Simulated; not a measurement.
TiBe2 (cubic Laves, MgCu2 type)

```yaml
crystal:
  lattice:
    - [0.00000, 3.18550, 3.18550]
    - [3.18550, 0.00000, 3.18550]
    - [3.18550, 3.18550, 0.00000]
  atoms:
    - { symbol: Ti, position: [0.75000, 0.75000, 0.75000] }
    - { symbol: Ti, position: [0.50000, 0.50000, 0.50000] }
    - { symbol: Be, position: [0.12500, 0.62500, 0.12500] }
    - { symbol: Be, position: [0.12500, 0.12500, 0.12500] }
    - { symbol: Be, position: [0.62500, 0.12500, 0.12500] }
    - { symbol: Be, position: [0.12500, 0.12500, 0.62500] }
```

This relaxed cell (volume V₀) is scaled evenly in all directions, its shape held. Symmetry pins the atoms to their sites.

Calculation: PBEsol (plane waves to 420 eV, PAW, scalar-relativistic). k mesh 13×13×13 (Γ-centred), Fermi-Dirac smearing 0.05 eV. Stress and pressure are positive under compression. This structure of TiBe2 comes from the Materials Project and wasn't matched to a measured cell, so whether it has been observed is unchecked. TiBe2 is run without spin polarisation. TiBe2 was relaxed with its symmetry unable to fall.

At one point of the scan the stress tensor (GPa) is:

```
   10.0      0.0      0.0
    0.0     10.0      0.0
    0.0      0.0     10.0
```

Q: Which point is it?
A) V/V₀ = 0.933
B) V/V₀ = 0.950
C) V/V₀ = 0.983
D) V/V₀ = 0.917

A: A, V/V₀ = 0.933

(A scan under strain: stresses follow from slopes of the energy per volume, elastic moduli from its curvatures.)
